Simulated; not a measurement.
With the unnamed program at the r²SCAN+D4 level (PAW), WS2 in the hexagonal phase (P-6m2; W on 1a, S on 2h) relaxes to a = 3.170 Å, c = 6.891 Å. W has 6 nearest neighbours from 2.41 Å (trigonal prismatic); S has 3 nearest neighbours from 2.41 Å (trigonal pyramidal). Its formation energy from the elements is -0.90 eV/atom, with no fitted shifts.

The Kohn–Sham gap is 1.56 eV (indirect). The valence maximum lies at A and the conduction minimum on the K–Γ line, 49 % of the way from K (6 equivalent valleys). Electrons at the band edge weigh 0.62, 0.68, 0.68 mₑ (principal values). The hole mass is 0.63, 1.1, 1.1 mₑ (principal values).

The first step of the workflow began from a Materials Project structure, measured or hypothetical; the Crystallography Open Database copy checked does not list it. It is not the phase usual at ambient conditions (space group No. 194). The cell keeps a stress of up to 0.2 GPa. Symmetry was held in the r²SCAN+D4 relaxation; whether a distortion lowers the energy is not shown. The run is not spin-polarised. The references are the lowest solids computed at this level, not always the standard phases. Scalar-relativistic: spin–orbit coupling is off unless named, which matters more the heavier the elements.

Potentials: the later of the program's two PAW sets.
